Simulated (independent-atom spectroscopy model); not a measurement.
## X-ray reflectivity of SiC / W / CaF₂ / SiO₂

Model calculation of the specular X-ray reflectivity by Parratt recursion with Névot-Croce roughness and Henke factors; no beam divergence or background; θ is the grazing angle of incidence, not 2θ. Photon energy 17479.3 eV; layers from the top.

| layer | density (g/cm³) | thickness (nm) | roughness of its top (nm) |
| --- | --- | --- | --- |
| SiC | 3.17 | 25.7 | 0.52 |
| W | 18.21 | 8.63 | 0.52 |
| CaF₂ | 3.03 | 13.5 | 0.69 |
| SiO₂ | 2.2 | substrate | 0.8 |

```
θ (°)  log₁₀ R
 0.06     0.00
 0.07     0.00
 0.08     0.00
 0.09     0.00
  0.1     0.00
 0.11    -0.01
 0.12    -0.01
 0.13    -0.05
 0.14    -0.12
 0.15    -0.06
 0.16    -0.06
 0.17    -0.08
 0.18    -0.13
 0.19    -0.14
  0.2    -0.13
 0.21    -0.13
 0.22    -0.17
 0.23    -0.23
 0.24    -0.31
 0.25    -0.35
 0.26    -0.38
 0.27    -0.44
 0.28    -0.58
 0.29    -0.79
  0.3    -1.04
 0.31    -1.23
 0.32    -1.42
 0.33    -1.72
 0.34    -2.14
 0.35    -2.26
 0.36    -2.12
 0.37    -2.08
 0.38    -2.08
 0.39    -1.97
  0.4    -1.80
 0.41    -1.69
 0.42    -1.69
 0.43    -1.77
 0.44    -1.93
 0.45    -2.07
 0.46    -2.11
 0.47    -2.13
 0.48    -2.21
 0.49    -2.40
  0.5    -2.74
 0.51    -3.25
 0.52    -3.94
 0.53    -4.37
 0.54    -4.13
 0.55    -3.63
```

The reflectivity stays below one half from 0.24° on. Away from its ends the grid shows 3 minima deeper than 0.02 in log₁₀ R, and log₁₀ R is -3.6 at 0.55°.
